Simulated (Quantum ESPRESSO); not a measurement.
```
CELL_PARAMETERS angstrom
      1.68032     0.97013     4.66225
     -1.68032     0.97013     4.66225
      0.00000    -1.94026     4.66225
ATOMIC_POSITIONS crystal
  Na 0.00000 0.00000 0.00000
  H  0.50000 0.50000 0.50000
  F  0.58160 0.58160 0.58160
  F  0.41840 0.41840 0.41840
```
The cell was made here from a computed Materials Project entry: strained by +2 % along the unique axis and by -1 % across it, atoms relaxed (PBE without dispersion, pw.x of a modified build of Quantum ESPRESSO, symmetry kept). The parent is NaHF2 in R-3m; whether this form has been observed was not checked. Stability against distortions was not tested.

A lattice sum over point charges, one formal value an element (Na +1, H +1, F -1), with no Sternheimer factor, costs far less than a self-consistent run. Taken along the main axis of each site's self-consistent tensor, it gives:

```
site            V along that axis, point charges (a.u.)
--------------  ---------------------------------------
Na (atom 1)                                       0.013
H (atom 2)                                       -0.385
F (atoms 3, 4)                                    0.172
```

Question: How do the values of PBE PAW (JTH datasets; density from pw.x of Quantum ESPRESSO, gradients reconstructed from it by a script) compare?

Answer: 
```tsv
site	Vzz, PAW (a.u.)	PAW over point charges
Na	0.025	1.9
H	0.085	-0.2
F	1.098	6.4
```
Along that axis the sign differs on H.  Cores are frozen. Against all-electron runs on small test molecules, this scheme's |Vzz| missed by −3 to +1 % on H, −6 to +4 % (−29 % in KF) on F. Na had no test against all-electron runs.
